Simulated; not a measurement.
MnO in space group Pmmn (No. 59; Mn on 2b, O on 2a) at seven volumes, plane-wave PAW HSE06, shape and atoms relaxed at each. One row is withheld.

| V (Å³/atom) | P (GPa) |
|---|---|
| 9.886 | 18.21 |
| 10.212 | ? |
| 10.538 | 5.18 |
| 10.864 | 0.02 |
| 11.189 | -4.41 |
| 11.515 | -8.21 |
| 11.841 | -11.45 |

Fit the shown pressures and predict the withheld one.

Third-order Birch–Murnaghan: P = (3/2)B₀(x^(7/2) − x^(5/2))[1 + (3/4)(B′ − 4)(x − 1)] with x = (V₀/V)^(2/3). Least squares on the six rows gives V₀ = 10.865 Å³/atom, B₀ = 158.9 GPa, B′ = 4.10. At V = 10.212, x = 1.0422 and P = 11.19 GPa. The run itself gave 11.20 GPa.

The first step of the workflow began from a Materials Project structure, measured or hypothetical; the Crystallography Open Database copy checked does not list it. It is a slightly distorted form of rocksalt, the phase usual at ambient conditions (space group No. 225), not a separate structure type. The HSE06 relaxation kept the symmetry of its start, as lowered by the spin order; whether a distortion lowers the energy is not shown. The final state is antiferromagnetic, the only order run, not a proven ground state. Other orbital occupations within this spin state were not tried.

Potentials: the later of the program's two PAW sets.
